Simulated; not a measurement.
MgTe (zinc blende, F-43m) at seven volumes, PBE in a plane-wave PAW code, scaled uniformly. One row is withheld.

```json
[
 {"V (Å³/atom)": "31.369", "P (GPa)": "3.89", "gap on the k-mesh (eV)": "2.76"},
 {"V (Å³/atom)": "32.403", "P (GPa)": "2.39", "gap on the k-mesh (eV)": "2.61"},
 {"V (Å³/atom)": "33.437", "P (GPa)": "1.10", "gap on the k-mesh (eV)": "2.46"},
 {"V (Å³/atom)": "34.471", "P (GPa)": "0.00", "gap on the k-mesh (eV)": "2.33"},
 {"V (Å³/atom)": "35.505", "P (GPa)": "-0.94", "gap on the k-mesh (eV)": "2.20"},
 {"V (Å³/atom)": "36.539", "P (GPa)": "-1.75", "gap on the k-mesh (eV)": "2.08"},
 {"V (Å³/atom)": "37.573", "P (GPa)": "?", "gap on the k-mesh (eV)": "?"}
]
```

**Question.** Fit the shown pressures and predict the withheld one.

**Answer.** P = (3/2)B₀(x^(7/2) − x^(5/2))[1 + (3/4)(B′ − 4)(x − 1)] with x = (V₀/V)^(2/3). Least squares on the six rows gives V₀ = 34.472 Å³/atom, B₀ = 33.9 GPa, B′ = 4.15. At V = 37.573, x = 0.9442 and P = -2.44 GPa. The run itself gave -2.44 GPa.

**Question.** Do the same for the gap.

**Answer.** A parabola in y = ln(V/V₀) gives E_g = 2.33 + (-4.4)y + (2)y² eV; at y = 0.0861 that is 1.97 eV. The run gave 1.97 eV.

The cell was relaxed with PBE under the symmetry of its start; phonons on a q-mesh show no instability. Spin–orbit coupling is left out wherever it is not named.

Potentials: the later of the program's two PAW sets.
